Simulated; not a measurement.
Problem. Each is relaxed and computed with DFT-PBE with PAW potentials. Which is the only one with a gap?
(A) NbP, Cmcm (P on 4c, Nb on 4c)
(B) NbSi, rock salt
(C) NbAs, P-6m2 (Nb on 1a, As on 1f)
(D) NbN, I4_1md (Nb on 4a, N on 4a)

Solution. D, NbN, I4_1md (Nb on 4a, N on 4a). NbN: gap 0.32 eV (indirect); NbSi: metal; NbAs: metal; NbP: metal. Constructed cells (a structure type filled with these elements, in neither database checked): NbN, I4_1md (Nb on 4a, N on 4a); NbSi, rock salt; NbAs, P-6m2 (Nb on 1a, As on 1f); NbP, Cmcm (P on 4c, Nb on 4c). None of the four is a usual ambient phase (NbP and NbAs themselves crystallise in I4_1md). All cells were relaxed under the symmetry of their starts (and spin orders); stability against distortions was not tested throughout. Rows with no word on spin ran without spin polarisation. Scalar-relativistic: spin–orbit coupling is off unless named, which matters more the heavier the elements.

Potentials: the later of the program's two PAW sets.
